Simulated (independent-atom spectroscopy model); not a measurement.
## SrLaVO₄: calculated X-ray and electron spectroscopy data

Density 5.744 g/cm³ (from a DFT-relaxed cell); formula mass 341 g/mol; mass fractions Sr 25.7 %, La 40.7 %, V 14.9 %, O 18.7 %.

**X-ray fluorescence.** Calculated with the Sherman equation for a thick sample under monochromatic light: primary fluorescence only, ideal detector. Only a fixed set of main lines is modelled (Kα, Kβ; from Sc Lℓ, Lη, Lα, Lβ1-4,6,15, Lγ1-3; from Gd Mα and Mβ, which are rough), and Siegbahn partners within 80 eV are merged at their weighted mean. Lines under 1 keV or 0.3 % are left out.

Conditions: 8.048 keV photons, incidence 90°, take-off 30° from the surface.

| energy (keV) | assignment | relative intensity | depth (μm) |
| --- | --- | --- | --- |
| 1.806 | Sr Lα1,2 | 0.99 | 0.44 |
| 1.872 | Sr Lβ1 | 0.51 | 0.48 |
| 4.121 | La Lℓ | 2.4 | 1.8 |
| 4.529 | La Lη | 1.1 | 2.2 |
| 4.649 | La Lα1,2 | 78.1 | 2.3 |
| 4.950 | V Kα1,2 | 100.0 | 2.6 |
| 5.042 | La Lβ1 | 49.6 | 2.6 |
| 5.062 | La Lβ4 | 6.1 | 2.7 |
| 5.143 | La Lβ3 | 9.7 | 2.7 |
| 5.212 | La Lβ6 | 0.85 | 2.8 |
| 5.384 | La Lβ2,15 | 16.7 | 3.0 |
| 5.427 | V Kβ1,3 | 15.5 | 3.0 |
| 5.792 | La Lγ1 | 5.9 | 1.9 |
| 6.069 | La Lγ2,3 | 2.4 | 1.8 |

The depth is the 1/e sampling depth of each line in this geometry.

**Photoelectron survey.** Peak areas are calculated for a homogeneous solid (computed cross sections, dipole angular factors, TPP-2M paths, tabulated binding energies of the elements, no chemical shifts). The TPP-2M gap parameter is set to 0, which shortens the paths if the solid is an insulator. Listed are full shells bound by more than 14 eV, with kinetic energy above 150 eV and area above 1 % of the strongest (a doublet is listed only if both partners pass the cuts on binding and kinetic energy, and then whole if its stronger partner passes 1 %); Auger lines and the 2s levels of N, O and F are left out, and shallow levels are bands in real solids.

Conditions: photon energy 1253.6 eV, 90° between source and analyser.

Peaks as binding energy (eV) (assignment, relative intensity): 16.8 (La 5p3/2, 3.7), 19.3 (La 5p1/2, 1.8), 20.1 (Sr 4p3/2, 4.3), 21.6 (Sr 4p1/2, 2.2), 34.3 (La 5s, 1.9), 37.2 (V 3p, 8.7), 38.9 (Sr 4s, 2.4), 66.3 (V 3s, 4.6), 102.5 (La 4d5/2, 30.2), 105.3 (La 4d3/2, 20.8), 134.2 (Sr 3d5/2, 25.3), 136.0 (Sr 3d3/2, 17.4), 196.0 (La 4p3/2, 20.3), 205.8 (La 4p1/2, 9.5), 270.0 (Sr 3p3/2, 30.6), 274.7 (La 4s, 8.2), 280.3 (Sr 3p1/2, 15.5), 358.7 (Sr 3s, 12.4), 512.1 (V 2p3/2, 38.9), 519.8 (V 2p1/2, 19.8), 532.0 (O 1s, 77.3), 626.7 (V 2s, 18.6), 836.0 (La 3d5/2, 100.0), 853.0 (La 3d3/2, 66.2).
